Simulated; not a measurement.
Data:

BN:
Space group P6₃/mmc (No. 194); a = b = 2.4874 Å, c = 6.5360 Å, α = β = 90.00°, γ = 120.00°

```tsv
atom	site	symmetry	x	y	z
B	2b	-6m2	0.0000	0.0000	0.2500
N	2d	-6m2	0.6667	0.3333	0.2500
```

This is the LDA-relaxed structure.

**Question.** All from LDA (plane waves, PAW), unless another level is named. Estimate the electronic dielectric constant ε∞ (DFPT).

**Answer.** 5.05 (xx = yy), 2.76 (zz).

**Question.** Predict the Born charges (a third of the trace).

**Answer.** B +2.04, N -2.04 e.

**Question.** Next, the static dielectric constant ε0 (ions relaxed, cell fixed)?

**Answer.** 6.80 (xx = yy), 3.14 (zz).

Space group P6_3/mmc. The workflow started from a Materials Project entry (that database holds measured and hypothetical structures alike). Its sites differ from those of the usual phase in this space group: another stacking or structure type. Symmetry was held in the LDA relaxation; phonons on a q-mesh show no instability. A crystal of weakly bound layers computed without a dispersion correction: the cell and the soft elastic constants depend strongly on that.

Potentials: the earlier of the program's two PAW sets. The files were generated under PBE; for other functionals the program regenerates the frozen cores, and for LDA and PBEsol the local potential too.
